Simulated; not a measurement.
LiF:
```cif
data_F2Li2
_chemical_formula_sum 'Li2 F2'
_space_group_name_H-M_alt 'P63/mmc'
_space_group_IT_number 194
_space_group_name_Hall '-P 6c 2c'
_cell_length_a 3.29582
_cell_length_b 3.29582
_cell_length_c 4.01413
_cell_angle_alpha 90.000
_cell_angle_beta 90.000
_cell_angle_gamma 120.000
loop_
_atom_site_label
_atom_site_type_symbol
_atom_site_symmetry_multiplicity
_atom_site_Wyckoff_symbol
_atom_site_fract_x
_atom_site_fract_y
_atom_site_fract_z
_atom_site_occupancy
Li1 Li 2 d 0.66667 0.33333 0.25000 1
F1 F 2 c 0.33333 0.66667 0.25000 1
```

Relaxed with PBEsol.

**Question.** Decompose the optical modes at the zone centre into irreducible representations, and say which are infrared and Raman allowed.

**Answer.** Point group 6/mmm: Γ_opt = A2u + 2B1g + E1u + 2E2g. Infrared: A2u, E1u. Raman: E2g.

**Question.** Assign frequencies (DFPT, plane-wave PAW PBEsol; without the LO–TO term).

**Answer.** E2g 239, A2u 260, B1g 344, E1u 425, B1g 428, E2g 431 cm⁻¹.

Subscripts of B labels follow the axes of the standard setting.

Space group P6_3/mmc. The start of the workflow was typed in or built on a structure type; neither database checked (COD, Materials Project) lists it. It is not the phase usual at ambient conditions (space group No. 225). Symmetry was held in the PBEsol relaxation; its stability against distortions is not shown here.

Potentials: the earlier of the program's two PAW sets. The files were generated under PBE; for other functionals the program regenerates the frozen cores, and for LDA and PBEsol the local potential too.
